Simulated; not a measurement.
W₃N in space group Fm-3m (No. 225; N on 4a, W on 4b, W on 8c) under volume change, plane-wave PAW PBEsol, scaled uniformly.

```csv
V (Å³/atom),E − E(relaxed) (meV/atom),P (GPa)
12.714,106.7,29.46
13.133,44.8,18.07
13.552,___,___
13.971,0.0,0.00
14.391,9.9,-7.36
14.810,___,___
15.229,80.6,-19.09
```

Problem. Fill in the missing entries.

Solution. 
- 13.552, E − E(relaxed) (meV/atom): 10.7
- 13.552, P (GPa): 8.33
- 14.810, E − E(relaxed) (meV/atom): 37.6
- 14.810, P (GPa): -13.68

Problem. What does a third-order Birch–Murnaghan fit give for V₀, B₀ and B′?

Solution. V₀ = 13.97 Å³/atom, B₀ = 261 GPa, B′ = 3.9.

A made-up cell: these elements were put on the sites of a structure type; neither database checked (COD, Materials Project) lists it. Its standing as an ambient phase is unchecked. Symmetry was held in the PBEsol relaxation. At this level the phase is dynamically unstable (imaginary phonons). No spin polarisation was allowed. Spin–orbit coupling is left out wherever it is not named.

Potentials: the earlier of the program's two PAW sets. The files were generated under PBE; for other functionals the program regenerates the frozen cores, and for LDA and PBEsol the local potential too.
